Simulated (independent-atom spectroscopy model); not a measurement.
# Electron backscattering and penetration of Li₄MgNi₃O₈

Material: Li₄MgNi₃O₈, density 4.268 g/cm³ (from a DFT-relaxed cell). Monte Carlo simulation with 6000 electron tracks, free-atom Dirac elastic cross sections and the Joy-Luo stopping power; no straggling, secondaries or channelling.

Beam tilt 45° from the normal.

| beam (keV) | backscatter coefficient | mean exit energy / beam energy | depth holding 99 % of tracks (nm) | median deposition depth (nm) | radius holding 90 % of exits (nm) |
| --- | --- | --- | --- | --- | --- |
| 20 | 0.29 | 0.69 | 1900 | 580 | 1300 |
| 30 | 0.30 | 0.67 | 3900 | 1200 | 2600 |
| 50 | 0.30 | 0.69 | 9100 | 2800 | 6300 |

Run: 2.4 s of CPU time on 1 thread of Intel(R) Xeon(R) Processor @ 2.60GHz (shared host), peak memory 0.87 GiB.
